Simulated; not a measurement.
Given:

GdRh:
```
CELL_PARAMETERS angstrom
      3.44761     0.00000     0.00000
      0.00000     3.44761     0.00000
      0.00000     0.00000     3.44761
ATOMIC_POSITIONS crystal
  Gd 0.00000 0.00000 0.00000
  Rh 0.50000 0.50000 0.50000
```
The run is spin-polarised, in the one order tried: ferromagnetic.

This is the r²SCAN-relaxed structure.

All from DFT-r²SCAN with PAW potentials, unless another level is named. Estimate the Bader charges.

Gd +1.43, Rh -1.43 e.

Space group Pm-3m (CsCl type). The workflow started from an entry of the Crystallography Open Database (COD). Its standing as an ambient phase is unchecked. The cell was relaxed with r²SCAN under the symmetry of its start; whether a distortion lowers the energy is not shown. Magnetic state: ferromagnetic, the only order run, not a proven ground state. The 4f shell is in the valence, and the state reached may lie above the lowest one. Other orbital occupations within this spin state were not tried. No Hubbard U is applied. Spin–orbit coupling is left out wherever it is not named.

Potentials: the later of the program's two PAW sets.
